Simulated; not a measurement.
The relaxed structure here is a generated cell of Bi2Te3: the first start was made by a random draw of sites in a space group, and the end was not matched to a known phase here, so it may be hypothetical. Known forms of Bi2Te3 include space group No. 166.

The end point of a relaxation of Bi2Te3. Space group Cmmm (No. 65). The numbers are results of PBE (plane waves to 420 eV, PAW, scalar-relativistic), not measurements.

```cif
data_Bi2Te3
_chemical_formula_sum 'Bi2 Te3'
_space_group_name_H-M_alt 'P 1'
_space_group_IT_number 1
_cell_length_a 6.94456
_cell_length_b 6.94456
_cell_length_c 5.12920
_cell_angle_alpha 90.000
_cell_angle_beta 90.000
_cell_angle_gamma 112.766
loop_
_space_group_symop_operation_xyz
  'x, y, z'
loop_
_atom_site_label
_atom_site_type_symbol
_atom_site_fract_x
_atom_site_fract_y
_atom_site_fract_z
_atom_site_occupancy
Bi1 Bi 0.25642 0.25642 0.00000 1
Bi2 Bi 0.74358 0.74358 0.00000 1
Te1 Te 0.50000 0.50000 0.50000 1
Te2 Te 0.18682 0.81318 0.00000 1
Te3 Te 0.81318 0.18682 0.00000 1
```

| Property | Result |
|---|---|
| Volume per atom | 45.62 Å³ |
| Band gap | no gap (metallic) |
| Density of states at the Fermi level | about 0.15 states/eV/atom (0.05 eV Fermi–Dirac broadening, 8×8×9 k-mesh) |
| Shortest distances | Bi–Te 2.93 Å |
| k-mesh | 8×8×9 |

Band energies at high-symmetry points (eV from the Fermi level; labels of this space group; no spin-orbit coupling), from −5 eV up to 4.7 eV:

| point | energies |
|---|---|
| Γ | -3.96 -3.86 -3.64 -3.45 -1.95 -0.95 -0.49 -0.49 -0.37 -0.09 2.04 2.73 3.03 3.14 3.16 3.94 |
| Y | -3.49 -2.83 -2.60 -2.27 -1.98 -1.53 -1.05 -0.96 -0.93 -0.43 0.95 1.42 1.88 2.32 2.98 4.22 |
| C0 | -3.42 -3.30 -3.00 -2.22 -1.70 -1.61 -1.19 -0.85 -0.65 0.11 0.37 1.08 2.57 2.60 2.75 4.56 |
| Σ0 | -3.42 -3.30 -3.00 -2.22 -1.70 -1.61 -1.19 -0.85 -0.65 0.11 0.37 1.08 2.57 2.60 2.75 4.56 |
| Z | -4.84 -3.87 -3.33 -3.04 -2.41 -1.38 -1.01 -0.79 -0.09 0.85 2.60 2.94 2.99 3.29 3.70 3.92 |
| A0 | -3.85 -3.60 -3.05 -2.05 -1.99 -1.64 -1.56 -0.90 -0.50 0.34 0.73 2.09 2.41 2.67 2.94 |
| E0 | -3.85 -3.60 -3.05 -2.05 -1.99 -1.64 -1.56 -0.90 -0.50 0.34 0.73 2.09 2.41 2.67 2.94 |
| T | -3.89 -3.37 -2.53 -2.10 -2.09 -1.88 -1.67 -0.43 -0.32 0.09 0.86 1.33 2.49 2.66 2.90 |

No spin polarisation in the result.

The run could not lose the symmetry of its start: the end is stationary, and may be a saddle point rather than a minimum.
